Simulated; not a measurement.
How settings move the G0W0 gap of Cd₂TeS (ordering on zincblende)

Cd₂TeS as one 4-atom ordering (P-4m2) on the zincblende lattice, relaxed with r2SCAN; one-shot G0W0 without spin-orbit coupling. The cell comes from a prototype generator: it can be a known phase or a hypothetical one. Spin polarisation is off.

```xyz
4
Lattice="4.4080 0.0000 0.0000 0.0000 4.4080 0.0000 0.0000 0.0000 6.1822" Properties=species:S:1:pos:R:3 pbc="T T T"
S     0.0000    0.0000    0.0000
Cd    0.0000    2.2040    4.8223
Te    2.2040    2.2040    3.0911
Cd    2.2040    0.0000    1.3600
```

Gaps are read over the mesh points alone. G0W0 values are finite-basis, finite-mesh values.
```tsv
start	potentials	frequency model	mesh	empty bands	screening cutoff (eV)	Kohn-Sham gap (eV)	G0W0 gap (eV)	rough cost
PBE	PAW	contour deformation	4×4×2	195	80	0.49	0.96	2.8 core-minutes
PBE	PAW	contour deformation	4×4×2	451	140	0.49	0.99	18 core-minutes
HSE06	PAW	contour deformation	4×4×2	451	140	1.35	1.61	29 core-minutes
```

The quasiparticle gap on this mesh is 0.99 eV (direct at Γ), against 0.49 eV from PBE: +0.50 eV. Renormalisation factors Z lie between 0.68 and 0.74.

Raising bands and cutoff together moves the gap by +0.03 eV (80 to 140 eV); the last step is small, which bounds nothing strictly. Starting from HSE06 (1.35 eV against PBE's 0.49 eV) gives 1.61 eV, +0.62 eV from G0W0@PBE at the same screening cutoff. 

With a shallow d shell on the cation, G0W0 converges slowly in bands and cutoff, so these values are in doubt.

Hardware for the timed runs behind this: 2 threads of Arm Neoverse V1. The hosts were shared with other jobs. The program was a development build.
